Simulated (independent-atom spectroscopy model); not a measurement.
Calculated for a thin film: kinematic factor at the mean atomic weight, Rutherford cross section in the laboratory frame with L'Ecuyer screening, area = atoms × cross section. Energy loss, isotope splitting and nuclear resonances are left out, resolution is ideal, and atoms about as light as the ion give no peak. Conditions: 2 MeV ⁴He ions, scattering angle 120°.

Question: Which composition gives this spectrum?

```
energy (keV)  relative intensity
        1469                 9.8
        1721               100.0
        1808                67.9
```

In this model the signal per atom, relative to the largest, is 0.144 for the peak at 1469, 0.491 for the peak at 1721, 1.00 for the peak at 1808.

A. K₂SnBr₆
B. K₂Sn₃Br₄
C. KSn₂Br₅
D. KSnBr₃

Answer: D. Assignments: 1469 K, 1721 Br, 1808 Sn. Intensity over signal per atom gives K 9.8/0.144 ≈ 68, Br 100.0/0.491 ≈ 200, Sn 67.9/1.00 ≈ 68, in the ratio 1 : 3 : 1.
